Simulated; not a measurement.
Polymorphs of Sb, each relaxed with DFT-r²SCAN+D4 with PAW potentials:

A: fcc (Cu type) (Fm-3m)
a = b = c = 4.7476 Å, α = β = γ = 90.00°

| atom | site | symmetry | x | y | z |
|---|---|---|---|---|---|
| Sb | 4a | m-3m | 0.0000 | 0.0000 | 0.0000 |

B: simple cubic (Pm-3m)
a = b = c = 3.0719 Å, α = β = γ = 90.00°

```tsv
atom	site	symmetry	x	y	z
Sb	1a	m-3m	0.0000	0.0000	0.0000
```

Q: Put the candidates in order of energy per atom at 0 K, lowest first, for r²SCAN+D4.

A: B (+0 meV/atom), A (+411 meV/atom)

Not the usual ambient phase: A; B. Unstable at this level: A. All cells were relaxed under the symmetry of their starts (and spin orders); stability against distortions was not tested throughout. Scalar-relativistic: spin–orbit coupling is off unless named, which matters more the heavier the elements.

Energies hold the estimated change up to a 700 eV cutoff; steps of a few meV lie near the error of the meshes.

Potentials: the later of the program's two PAW sets.
